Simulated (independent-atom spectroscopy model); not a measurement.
**H₃OF: microprobe k-ratios**

Material: H₃OF, density 1.684 g/cm³ (from a DFT-relaxed cell). Simulated microprobe data: single-scattering Monte Carlo (8000 tracks, Dirac elastic cross sections, Joy-Luo stopping), k-ratios against notional pure-element standards, absorption on the way out, no fluorescence or Coster-Kronig feeding. H to Be give no line. Absorption of lines under 1 keV comes from tables that are poor there, so their k-ratios are uncertain by tens of per cent; lines near an edge of the matrix are ill-defined too.

Beam 10 keV at normal incidence, take-off angle 52.5°.

```
line  mass share (%)  k-ratio  k / mass fraction  escaping fraction  mean depth (nm)
O Kα            42.1    0.382               0.91               0.84              580
F Kα            50.0    0.264               0.53               0.55              570
```

Run: 1.7 s of CPU time on 1 thread of Intel(R) Xeon(R) Processor @ 2.60GHz (shared host), peak memory 0.87 GiB. The time includes the standards where they had not yet been cached.
